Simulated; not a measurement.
CrO$_{2}$:
```
CELL_PARAMETERS angstrom
      4.36755     0.00000     0.00000
      0.00000     4.36755     0.00000
      0.00000     0.00000     2.92266
ATOMIC_POSITIONS crystal
  Cr 0.00000 0.00000 0.00000
  Cr 0.50000 0.50000 0.50000
  O  0.29958 0.29958 0.00000
  O  0.20042 0.79958 0.50000
  O  0.70042 0.70042 0.00000
  O  0.79958 0.20042 0.50000
```
Starting moments (μB, in the order of the atoms Cr Cr O O O O): 2.2 2.2 -0.1 -0.1 -0.1 -0.1.

Relaxed with HSE06. Special points in fractions of this cell's reciprocal vectors: Γ (0.000, 0.000, 0.000); X (0.000, 0.500, 0.000); M (0.500, 0.500, 0.000); Z (0.000, 0.000, 0.500); R (0.000, 0.500, 0.500); A (0.500, 0.500, 0.500).

Problem. List the band energies nearest the Fermi level at these points for DFT-HSE06 with PAW potentials.

Solution. In eV from the Fermi level; about four levels below and three above (degenerate sets whole), none deeper than 8.9 eV; … stands for higher levels left out; points with the same levels are listed once.

| k | below | above |
|---|---|---|
| Γ ↑ | -1.01 -1.01 -0.61 -0.45 | 2.44 2.66 … |
| X ↑ | -1.41 -1.41 -1.32 -1.32 | 1.46 1.46 4.94 4.94 |
| M ↑ | -2.75 -2.75 -2.24 -2.24 | 2.20 2.20 4.32 4.32 |
| Z ↑ | -3.03 -3.03 -2.46 -2.46 | 0.13 0.13 1.15 1.15 |
| R ↑ | -2.00 -2.00 -1.84 -1.84 | 1.58 1.58 3.04 3.04 |
| A ↑ | -2.11 -2.11 -0.76 -0.76 | 0.91 0.91 4.44 4.44 |
| Γ ↓ | -1.89 -1.57 -1.57 -1.19 | 2.50 2.81 3.15 |
| X ↓ | -3.21 -3.21 -2.04 -2.04 | 3.51 3.51 3.78 3.78 |
| M ↓ | -2.89 -2.89 -2.53 -2.53 | 2.80 2.80 3.43 3.43 |
| Z ↓ | -4.21 -4.21 -2.92 -2.92 | 3.41 3.41 4.32 4.32 |
| R ↓ | -3.49 -3.49 -2.40 -2.40 | 2.45 2.45 4.36 4.36 |
| A ↓ | -2.83 -2.83 -1.83 -1.83 | 2.98 2.98 4.28 4.28 |

Space group P4_2/mnm (rutile). Symmetry was held in the HSE06 relaxation. Spin order of the final state: ferromagnetic, chosen from 5 collinear starts compared on coarse meshes with r²SCAN (ties went to the first, and starts can fall back to one state), not a proven ground state. Textbook magnetic order: ferromagnetic. Other orbital occupations within this spin state were not tried. The hybrid run found no gap, on a coarse k-mesh.

Potentials: the later of the program's two PAW sets.
